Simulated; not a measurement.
TlI, in the lowest of the structures calculated here: Pm-3m (No. 221), cP2, CsCl type; a = b = c = 4.286 Å, α = β = γ = 90.00°; Tl 1a (0.000, 0.000, 0.000); I 1b (0.500, 0.500, 0.500). Computed with PBE (plane waves to 420 eV, PAW, scalar-relativistic). Element references, the lowest calculated here: I (Cmce), Tl (P6₃/mmc).

What is the computed formation energy of this Pm-3m form of TlI from the elements (PBE)?

-0.63 eV/atom.

Static energies, no anion corrections, no zero-point energy. Values are rounded to 0.01 eV/atom. Spin-orbit coupling is missing from these energies, which matters for elements this heavy. The compounds carry no spin polarisation.
